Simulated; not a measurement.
H2S on a (110) slab of InAs (F-43m (No. 216)), 4 planes, outer planes InAs (top) and InAs (bottom), 1 a cell of 52.8 Å², relaxed and still whole (its atoms last):

```yaml
crystal:
  lattice:
    - [8.64386, 0.00000, 0.00000]
    - [0.00000, 6.11213, 0.00000]
    - [0.00000, 0.00000, 25.45959]
  atoms:
    - { symbol: In, position: [0.25000, 0.50000, 0.31422] }
    - { symbol: In, position: [0.75000, 0.50000, 0.31422] }
    - { symbol: As, position: [0.50000, 0.25000, 0.31422] }
    - { symbol: As, position: [0.00000, 0.25000, 0.31422] }
    - { symbol: In, position: [0.50000, 0.00000, 0.39910] }
    - { symbol: In, position: [0.00000, 0.00000, 0.39910] }
    - { symbol: As, position: [0.75000, 0.75000, 0.39910] }
    - { symbol: As, position: [0.25000, 0.75000, 0.39910] }
    - { symbol: In, position: [0.74999, 0.50957, 0.48968] }
    - { symbol: In, position: [0.24785, 0.50724, 0.48878] }
    - { symbol: As, position: [0.99845, 0.25828, 0.48291] }
    - { symbol: As, position: [0.49911, 0.25722, 0.48480] }
    - { symbol: In, position: [0.99755, 0.96631, 0.55806] }
    - { symbol: In, position: [0.50282, 0.94038, 0.55398] }
    - { symbol: As, position: [0.24711, 0.72895, 0.57905] }
    - { symbol: As, position: [0.75234, 0.72383, 0.58107] }
    - { symbol: S, position: [0.01097, 0.27184, 0.64285] }
    - { symbol: H, position: [0.13476, 0.17033, 0.66461] }
    - { symbol: H, position: [0.10561, 0.42567, 0.61861] }
```

The calculation used DFT PBE+D3(BJ), scalar-relativistic, plane waves, PAW. Settings: cutoff 420 eV, Γ-centred mesh 2×3×1 on the computed 19-atom cell, Gaussian smearing of 0.10 eV; no spin polarisation. The cell repeats along c with a dipole correction in the vacuum.

It binds with 0.70 eV a molecule against the clean slab and the free molecule (no zero-point or thermal terms); its shortest contact is H–As 2.44 Å. Take first-order desorption with no barrier to adsorption, no reaction on the face and an assumed prefactor of 10^13 s⁻¹.

Task: How long does a molecule stay at 573 K?

Result: τ = ν⁻¹·exp(E/k_BT) with k_BT = 0.0494 eV: E/k_BT = 14.2, so τ ≈ 1×10^-7 s. At about one hit a site a second (10⁻⁶ mbar) the coverage is near τ × 1 s⁻¹, so a layer needs roughly 7×10^0 mbar.

Task: Where does its peak lie in a desorption experiment heated at 2 K/s?

Result: The peak obeys E/(k_B·T_p²) = (ν/β)·exp(−E/k_BT_p). Solving gives T_p ≈ 259 K (E/k_BT_p = 31.4). An error of 0.1 eV in E moves it by about 37 K, and larger molecules have larger prefactors, which lowers it.

Task: Is this physisorption or chemisorption?

Result: The tightest contact, S–In 2.86 Å, is 1.16 times the sum of covalent radii, and deformation and lateral interaction add up to +0.06 eV; about 0.01 e cross the plane between them. It lies between the two: closer or more distorted than a van der Waals contact, longer than a covalent bond.

The clean reference is an ideal cut relaxed in this small cell. 

The molecule may also break up before it leaves, which wasn't tried.

Wall times, where recorded: PBE+D3(BJ) cell relaxation (2 atoms), 4.5 s on 8 threads; PBE+D3(BJ) single point (3 runs, 3 to 19 atoms), 5 to 41 s each on 4 threads; PBE+D3(BJ) relaxation (5 runs, 3 to 19 atoms), 29 s to 32 min each on 1 to 4 threads. They ran on Intel Xeon 6975P-C (Granite Rapids) or Intel Xeon at 2.5 GHz (Skylake/Cascade Lake), where recorded. Launch command of the longest: `dft run input.yaml --threads 4 --pin off --max-ram 10240MiB --backend cpu --events-out ev --progress --plain --runs-dir out`. The times give a sense of scale, and aren't a controlled comparison. Some hosts were shared with other jobs. The program was a development build.
